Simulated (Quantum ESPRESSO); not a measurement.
Field gradients of LiBeH3 from the PAW reconstruction of the field gradient on a scalar-relativistic PBE ground state (a modified build of Quantum ESPRESSO, JTH datasets), 30 Ha, k-mesh 6×6×5 through Γ:

```xyz
10
Lattice="4.5692 -1.9493 0.0000 4.5692 1.9493 0.0000 -0.8792 0.0000 5.0646" Properties=species:S:1:pos:R:3 pbc="T T T"
Li     0.8237    -0.2619     1.8615
Li     7.4355    -0.2619     3.2031
Be     1.2829    -0.4866     4.3032
Be     6.9763    -0.4866     0.7615
H      0.0629    -0.2480     3.6645
H      8.1963    -0.2480     1.4001
H      2.3534    -0.2342     3.3946
H      5.9059    -0.2342     1.6701
H      2.2989     0.0301     0.5669
H      5.9604     0.0301     4.4977
```
Geometry: a computed entry of the Materials Project; it was not checked against measured cells. It is LiBeH3 in C2; whether this form has been observed was not checked. Stability against distortions was not tested.

Vzz is the sum of three terms, each taken along its main axis: the smooth valence density, the ions (nucleus and frozen core) with the augmentation charges of all other spheres, and the all-electron minus smooth density in the atom's own sphere. The split hangs on the datasets.  Cores are frozen. Against all-electron runs on small test molecules, this scheme's |Vzz| missed by −3 to +1 % on H. Be had no test against all-electron runs.

```tsv
site	smooth valence density	ions and other spheres	own sphere	Vzz (a.u.)
Be (atoms 3, 4)	0.020	0.014	…	…
H1 (atoms 5, 6)	-0.234	0.354	…	…
H2 (atoms 7, 8)	-0.131	0.210	…	…
H3 (atoms 9, 10)	-0.211	0.327	…	…
```

### Question
What belongs in the gaps?

### Answer

- Be (atoms 3, 4), own sphere: 0.013
- Be (atoms 3, 4), Vzz (a.u.): 0.047
- H1 (atoms 5, 6), own sphere: 0.000
- H1 (atoms 5, 6), Vzz (a.u.): 0.120
- H2 (atoms 7, 8), own sphere: 0.000
- H2 (atoms 7, 8), Vzz (a.u.): 0.078
- H3 (atoms 9, 10), own sphere: 0.000
- H3 (atoms 9, 10), Vzz (a.u.): 0.116
